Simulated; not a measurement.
EuCuAs:
```
CELL_PARAMETERS angstrom
      4.18596     0.00000     0.00000
     -2.09298     3.62515     0.00000
      0.00000     0.00000     8.31591
ATOMIC_POSITIONS crystal
  Eu 0.00000 0.00000 0.50000
  Eu 0.00000 0.00000 0.00000
  Cu 0.66667 0.33333 0.25000
  Cu 0.33333 0.66667 0.75000
  As 0.33333 0.66667 0.25000
  As 0.66667 0.33333 0.75000
```
The run started spin-polarised and ended ferromagnetic.

Relaxed with r²SCAN. Special points in fractions of this cell's reciprocal vectors: Γ (0.000, 0.000, 0.000); M (0.500, 0.000, 0.000); K (0.333, 0.333, 0.000); A (0.000, 0.000, 0.500); L (0.500, 0.000, 0.500); H (0.333, 0.333, 0.500).

### Question
List the band energies nearest the Fermi level at these points for r²SCAN (plane waves, PAW).

### Answer
In eV from the Fermi level; about four levels below and three above (degenerate sets whole), none deeper than 8.9 eV; points with the same levels are listed once.

| k | below | above |
|---|---|---|
| Γ ↑ | -0.33 -0.32 -0.32 -0.32 -0.32 -0.26 -0.26 | 0.00 0.39 0.70 0.70 |
| M ↑ | -0.23 -0.19 -0.07 -0.03 | 2.92 3.49 3.64 |
| K ↑ | -0.30 -0.30 -0.30 -0.30 -0.29 -0.23 -0.20 | 0.82 0.82 2.48 2.48 |
| A ↑ | -0.32 -0.32 -0.32 -0.32 -0.32 -0.32 -0.30 -0.30 | 0.02 0.02 0.02 0.02 |
| L ↑ | -0.19 -0.19 -0.01 -0.01 | 2.02 2.02 4.56 4.56 |
| H ↑ | -0.27 -0.27 -0.22 -0.22 | 0.29 0.29 3.75 3.75 |
| Γ ↓ | -3.19 -1.71 -0.68 -0.68 | 0.04 0.04 1.06 |
| M ↓ | -2.57 -1.87 -1.86 -1.57 | 0.32 0.47 2.99 |
| K ↓ | -3.09 -3.09 -3.07 -1.62 -1.62 | 1.41 1.41 2.93 2.93 |
| A ↓ | -0.38 -0.38 -0.38 -0.38 | 1.44 1.44 2.86 2.86 |
| L ↓ | -2.24 -2.24 -1.62 -1.62 | 0.60 0.60 2.22 2.22 |
| H ↓ | -3.10 -3.10 -1.52 -1.52 | 0.95 0.95 3.97 3.97 |

Space group P6_3/mmc. The workflow started from a Materials Project entry (that database holds measured and hypothetical structures alike); the Crystallography Open Database copy checked does not list it. With Cu and As taken as one species the cell has the higher symmetry P6/mmm, so it may be an ordered model of a mixed-site phase. Whether it is the stable phase at ambient conditions was not checked. Symmetry was held in the r²SCAN relaxation; whether a distortion lowers the energy is not shown. Magnetic state: ferromagnetic, chosen from 2 collinear starts compared on coarse meshes (ties went to the first, and starts can fall back to one state), not a proven ground state. The 4f shell is in the valence, and the state reached may lie above the lowest one. Other orbital occupations within this spin state were not tried. No Hubbard U is applied. Scalar-relativistic: spin–orbit coupling is off unless named, which matters more the heavier the elements.

Potentials: the later of the program's two PAW sets.
